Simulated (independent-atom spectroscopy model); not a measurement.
**TaCu₃Te₄: ion backscattering**

Material: TaCu₃Te₄, density 6.918 g/cm³ (from a DFT-relaxed cell). Simulated ion backscattering from a thin film (Rutherford cross sections with L'Ecuyer screening, mean atomic weights, no energy loss or resonances); ideal resolution, and atoms about as light as the ion give no peak.

Conditions: 0.1 MeV ¹H ions, scattering angle 170°.

| energy (keV) | assignment | relative intensity | kinematic factor | cross section (b/sr) |
| --- | --- | --- | --- | --- |
| 93.9 | Cu | 24.6 | 0.9390 | 106 |
| 96.9 | Te | 100.0 | 0.9691 | 322 |
| 97.8 | Ta | 46.3 | 0.9781 | 596 |

**Question.** How do the shares of the listed intensity compare with the atomic fractions?

**Answer.** Te: 58.5 % of the intensity, 50.0 % of the atoms; Ta: 27.1 % of the intensity, 12.5 % of the atoms; Cu: 14.4 % of the intensity, 37.5 % of the atoms. The Rutherford cross section grows roughly as Z².
